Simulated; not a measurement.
Consider the following.

MgTe:
```xyz
2
Lattice="0.0000 3.2336 3.2336 3.2336 0.0000 3.2336 3.2336 3.2336 0.0000" Properties=species:S:1:pos:R:3 pbc="T T T"
Mg     0.0000     0.0000     0.0000
Te     1.6168     1.6168     1.6168
```

This is the r²SCAN-relaxed structure.

Problem. All from plane-wave PAW r²SCAN, unless another level is named. Give the band gap.

Solution. 3.11 eV (direct).

Problem. Give the formation energy from the elements (no fitted shifts).

Solution. -1.06 eV/atom.

Problem. Next, the valence-band maximum?

Solution. at Γ.

Space group F-43m (zinc blende). The cell was relaxed with r²SCAN under the symmetry of its start. The references are the lowest solids computed at this level, not always the standard phases. Scalar-relativistic: spin–orbit coupling is off unless named, which matters more the heavier the elements.

Potentials: the earlier of the program's two PAW sets.
